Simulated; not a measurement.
## Convex hull of Be–Br

Method: DFT PBE, scalar-relativistic, plane waves, PAW. All cells share a 420 eV cutoff and Γ-centred k meshes spaced at most about 0.3 Å⁻¹ (about 0.25 or finer for metals, 2π included). No spin polarisation.

Energies over the elements count from the elements' standard structures at the same level, with no fitted energy shifts. The references include crystalline Br.

Temperature and zero-point effects are left out. Weakly bound directions are ill-defined at this level, which has no dispersion term (Be3Br2 R-3c, Be2Br3 R-3c, BeBr2 Ibam, BeBr3 P6_3/mmc). Kohn–Sham gaps at this level usually fall short of measured ones. In Be3Br Cm an odd number of electrons in the primitive cell allows no gap without spin; a larger cell or a magnetic state could open one. The reference form of Br is held partly by dispersion forces, which this level lacks.

Database cells and invented structures were relaxed alike (other known phases may be missing); the table has the lowest at each composition.

```tsv
phase	lowest structure	reached from	V (Å³/atom)	ΔE_f (eV/atom)	above hull (eV/atom)	gap on mesh (eV)
Be7Br	Fm-3m (No. 225)	random cell	10.5	0.726	0.922	0.00
Be3Br	Cm (No. 8)	random cell without symmetry	15.5	0.191	0.582	0.00
Be2Br	P1 (No. 1)	a relaxed cell, shaken at random and relaxed again	18.9	0.246	0.768	0.00
Be3Br2	R-3c (No. 167)	anti-corundum type (R-3c)	23.7	0.457	1.083	0.00
BeBr	P6_3/mmc (No. 194)	close-packed anion layers stacked ABAC	18.7	0.559	1.341	0.00
Be2Br3	R-3c (No. 167)	corundum type (R-3c)	29.5	-0.321	0.617	0.00
BeBr2	Ibam (No. 72)	a Materials Project cell	34.3	-1.043	0.000	5.17
BeBr3	P6_3/mmc (No. 194)	La3Al type (P6_3/mmc)	40.7	-0.347	0.435	0.00
```

On the hull of the phases computed: BeBr2.

BeBr3 in this cell would release 0.43 eV/atom by parting into 25.0 % Br + 75.0 % BeBr2 (shares of atoms). Be3Br in this cell would release 0.58 eV/atom by parting into 62.5 % Be + 37.5 % BeBr2 (shares of atoms). Be2Br3 in this cell would release 0.62 eV/atom by parting into 10.0 % Be + 90.0 % BeBr2 (shares of atoms). Some candidate types were left out of the draw beforehand, so a known form may be missing.
